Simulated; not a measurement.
According to PBE in a plane-wave PAW code, C in the hexagonal phase (P6_3/mmc; C on 4e, C on 4f) relaxes to a = 2.518 Å, c = 8.305 Å. C on 4e has 4 nearest neighbours from 1.54 Å (tetrahedral); C on 4f has 4 nearest neighbours from 1.54 Å (tetrahedral).

It is gapped at this level: 4.54 eV (indirect). The valence maximum lies on the Γ–A line, 2 % of the way from Γ and the conduction minimum on the Γ–M line, 82 % of the way from Γ (6 equivalent valleys). The electron mass is 0.21, 1.7, 2.0 mₑ (principal values).

An equation-of-state fit gives a bulk modulus of 433 GPa.

The first step of the workflow began from a Materials Project structure, measured or hypothetical. Its sites differ from those of the usual phase in this space group: another stacking or structure type. Symmetry was held in the PBE relaxation; whether a distortion lowers the energy is not shown.

Potentials: the earlier of the program's two PAW sets.
